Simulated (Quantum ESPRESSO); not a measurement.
## Ba2CaTeO6 (changed cell): field gradients at the nuclei

```xyz
10
Lattice="0.0000 4.2118 4.3394 4.2118 0.0000 4.3394 4.2118 4.2118 0.0000" Properties=species:S:1:pos:R:3 pbc="T T T"
Ba     6.3177     6.3177     6.5091
Ba     2.1059     2.1059     2.1697
Ca     0.0000     0.0000     0.0000
Te     4.2118     4.2118     4.3394
O      4.2118     6.1894     4.3394
O      4.2118     2.2342     4.3394
O      2.2342     4.2118     4.3394
O      6.1894     4.2118     4.3394
O      4.2118     4.2118     6.3455
O      4.2118     4.2118     2.3334
```
The cell was made here from a computed Materials Project entry: strained by +2 % along the cube axis and by -1 % across it, atoms relaxed (PBE without dispersion, pw.x of a modified build of Quantum ESPRESSO, symmetry kept). The parent is Ba2CaTeO6 in Fm-3m; whether this form has been observed was not checked. Stability against distortions was not tested.

Computed: field gradients by a PBE PAW density (pw.x of Quantum ESPRESSO, JTH datasets) with the all-electron reconstruction of Petrilli and co-workers, 22.5 Ha, k-mesh 5×5×5 through Γ.

```json
[
 {"site": "Ba (atoms 1, 2)", "site symmetry": "-4m2", "Vzz (a.u.)": "0.035", "η_Q": "0.00", "∣C_Q∣ (MHz)": "2.03 (¹³⁷Ba)"},
 {"site": "Ca (atom 3)", "site symmetry": "4/mmm", "Vzz (a.u.)": "0.213", "η_Q": "0.00", "∣C_Q∣ (MHz)": "2.04 (⁴³Ca)"},
 {"site": "Te (atom 4)", "site symmetry": "4/mmm", "Vzz (a.u.)": "0.185", "η_Q": "0.00", "∣C_Q∣ (MHz)": "–"},
 {"site": "O1 (atoms 5, 6, 7, 8)", "site symmetry": "m2m", "Vzz (a.u.)": "1.185", "η_Q": "0.05", "∣C_Q∣ (MHz)": "7.13 (¹⁷O)"},
 {"site": "O2 (atoms 9, 10)", "site symmetry": "4mm", "Vzz (a.u.)": "1.201", "η_Q": "0.00", "∣C_Q∣ (MHz)": "7.22 (¹⁷O)"}
]
```

Quadrupole moments taken as inputs (sizes, barn, from the tables of PySCF and pymatgen): ¹³⁷Ba 0.245, ⁴³Ca 0.0408, ¹⁷O 0.0256.

Convention: |Vzz| is the largest principal value, η_Q = (Vxx − Vyy)/Vzz, |C_Q| = |eQVzz/h|. Cores are frozen. Against all-electron runs on small test molecules, this scheme's |Vzz| missed by −2 to +6 % on O. Ba, Ca, Te had no test against all-electron runs. Spin–orbit coupling is left out, a limit on Ba, Te. The structure is static (0 K, no zero-point motion).
